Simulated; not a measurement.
CrGe (nearly CsCl type, P4/mmm), PBEsol (plane waves, PAW), all energies at zero smearing, with the estimated change up to a 700 eV cutoff added, with one set of potentials and settings (totals compare only within such a set). Cell of 4 atoms (2 Cr, 2 Ge): -15204.697 eV.

| element | reference phase | E (eV/atom) |
|---|---|---|
| Cr | Im-3m, 1 atoms in the cell | -3349.1978 |
| Ge | Fd-3m, 2 atoms in the cell | -4253.4978 |

Formation energy per atom, worked out: (-15204.697 − 2×(-3349.1978) − 2×(-4253.4978))/4 = 0.174 eV/atom (17 kJ per mol of atoms), at 0 K, without zero-point energy or fitted corrections.

The cell is a constructed one: a structure type filled with these elements; neither database checked (COD, Materials Project) lists it. Its standing as an ambient phase is unchecked. The cell lies within 0.15 Å of space group Pm-3m (CsCl type), so the lower symmetry may be a remainder of the relaxation or due to the spin order. The cell was relaxed with PBEsol under the symmetry of its start, as lowered by the spin order; whether a distortion lowers the energy is not shown. Spin order of the final state: antiferromagnetic, chosen from 4 collinear starts compared on coarse meshes (ties went to the first, and starts can fall back to one state), not a proven ground state. The program gave a warning on the electronic state, which may not be the lowest. The references are the lowest solids computed at this level, not always the standard phases. The Cr reference was run without spin polarisation, though real chromium is antiferromagnetic; a magnetic reference that lies lower would raise the formation energy somewhat.

Potentials: the later of the program's two PAW sets.
